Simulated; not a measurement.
RbGdSe$_{2}$ in space group R-3m (No. 166; Se on 6c, Gd on 3b, Rb on 3a), PBE (plane waves, PAW), all energies at zero smearing, with the estimated change up to a 700 eV cutoff added, with one set of potentials and settings (totals compare only within such a set). Cell of 4 atoms (2 Se, 1 Gd, 1 Rb): -23544.738 eV.

```tsv
element	reference phase	E (eV/atom)
Se	P3_121, 3 atoms in the cell	-5469.0798
Gd	P6_3/mmc, 2 atoms in the cell, antiferromagnetic (real Gd orders ferromagnetically)	-9332.2281
Rb	Cmcm, 2 atoms in the cell	-3267.3525
```

Formation energy per atom, worked out: (-23544.738 − 2×(-5469.0798) − 1×(-9332.2281) − 1×(-3267.3525))/4 = -1.749 eV/atom (-169 kJ per mol of atoms), at 0 K, without zero-point energy or fitted corrections.

The workflow started from an entry of the Crystallography Open Database (COD, 153 K). Its standing as an ambient phase is unchecked. Symmetry was held in the PBE relaxation; its stability against distortions is not shown here. Spin order of the final state: ferromagnetic, which is not the lowest found: of 4 collinear orders compared on coarse meshes, two antiferromagnetic ones in doubled cells came out lower, by about 0.001 eV/atom. The 4f shell is in the valence, and the state reached may lie above the lowest one. No Hubbard U is applied. The references are the lowest solids computed at this level, not always the standard phases. Scalar-relativistic: spin–orbit coupling is off unless named, which matters more the heavier the elements.

Potentials: the later of the program's two PAW sets.
